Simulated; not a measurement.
Total density of states per atom from PBEsol in a plane-wave PAW code, in 0.25 eV bins, energy from the valence-band maximum:

```
E (eV) | states/eV/atom
    -7.85 | ######## 0.17
    -7.60 | ############## 0.28
    -7.35 | ########################## 0.53
    -7.10 | ############################## 0.60
    -6.85 | ################ 0.32
    -6.60 | ############ 0.24
    -6.35 | ########## 0.20
    -6.10 | ######### 0.17
    -5.85 | ######## 0.15
    -5.60 | ######### 0.19
    -5.35 | ############### 0.29
    -5.10 | ################## 0.36
    -4.85 | ################# 0.34
    -4.60 | ################# 0.33
    -4.35 | ################# 0.35
    -4.10 | ################## 0.37
    -3.85 | #################### 0.39
    -3.60 | ##################### 0.42
    -3.35 | ######################## 0.49
    -3.10 | ############################ 0.56
    -2.85 | ############################ 0.55
    -2.60 | ########################### 0.54
    -2.35 | ########################## 0.53
    -2.10 | ########################## 0.52
    -1.85 | ########################## 0.52
    -1.60 | ########################## 0.52
    -1.35 | ########################## 0.52
    -1.10 | ######################## 0.47
    -0.85 | ################ 0.33
    -0.60 | ############# 0.25
    -0.35 | ########## 0.19
    -0.10 | #### 0.08
     0.15 |  0.00
     0.40 |  0.00
     0.65 |  0.00
     0.90 |  0.00
     1.15 |  0.00
     1.40 |  0.01
     1.65 | # 0.03
     1.90 | ## 0.04
     2.15 | ### 0.06
     2.40 | #### 0.07
     2.65 | #### 0.09
     2.90 | ##### 0.11
     3.15 | ###### 0.12
     3.40 | ####### 0.15
     3.65 | ######## 0.17
     3.90 | ######### 0.19
     4.15 | ########### 0.22
     4.40 | ############# 0.27
     4.65 | ################# 0.34
     4.90 | ######################### 0.50
     5.15 | ################### 0.39
     5.40 | #################### 0.40
     5.65 | ####################### 0.46
     5.90 | ################ 0.33
```

Question: Which of these materials gives this?
A) SiO2, P4_32_12 (Si on 4a, O on 8b)
B) Si2W, P6_222 (Si on 6j, W on 3d)
C) SiC, zinc blende
D) SiO2, Pbcn (Si on 4c, O on 8d)

Answer: C, SiC, zinc blende. Top 1 eV of the valence band: C 2p 83 %, Si 3p 14 %. Bottom 1 eV of the conduction band: Si 3p 49 %, C 2s 29 %, C 2p 6 %, outside the projected shells 15 %. Projections are on Löwdin-orthogonalised atomic valence shells; empty p or d shells of many metals are not among them.

Space group F-43m (zinc blende). The cell was relaxed with PBEsol under the symmetry of its start.

Potentials: the earlier of the program's two PAW sets. The files were generated under PBE; for other functionals the program regenerates the frozen cores, and for LDA and PBEsol the local potential too.
